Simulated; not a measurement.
**ZnAg, a known structure type with other elements, at an estimated volume**

```
Ag Zn
1.0
     3.12441    0.00000    0.00000
     0.00000    3.12441    0.00000
     0.00000    0.00000    3.12441
Ag Zn
1 1
Direct
  0.00000 0.00000 0.00000
  0.50000 0.50000 0.50000
```

Single point with r2SCAN, no spin polarisation. Cutoff 500 eV, PAW datasets, 11×11×11 Γ-centred k mesh, fermi-dirac filling (width 0.1 eV).

Task: What do density and ELF say about some of the short contacts?

Result: Ag–Zn at 2.71 Å: least valence density 0.24 e/Å³ and ELF 0.22 there. Ag–Ag at 3.12 Å: least valence density 0.17 e/Å³ and ELF 0.17 there. Zn–Zn at 3.12 Å: least valence density 0.15 e/Å³ and ELF 0.30 there. Both are smooth PAW fields, read partly inside the augmentation spheres.

Task: What does the stress say?

Result: The pressure is 1.7 GPa (compression positive), so with the atoms held at these fractions the cell would first expand.

Task: What is the formation energy?

Result: -0.03 eV an atom against the elements' usual phases (free molecules for gases, crystals otherwise, with no correction for O₂ or N₂), too near zero to call. Relaxing would lower it.

Task: Is there a gap?

Result: It is a metal, with about 0.49 states/eV a cell as the mean within 0.25 eV of the Fermi level.

Task: How is the charge shared?

Result: Bader charges in e: Zn +0.31, Ag -0.31. In the mean Zn gives up most and Ag takes most.

Origin: a known structure type with other elements, at an estimated volume, so it need not be a known compound.

Timing: the run behind this (2 atoms in its input) took 16 s (wall time) on one thread (processor not recorded). The program was a development build.
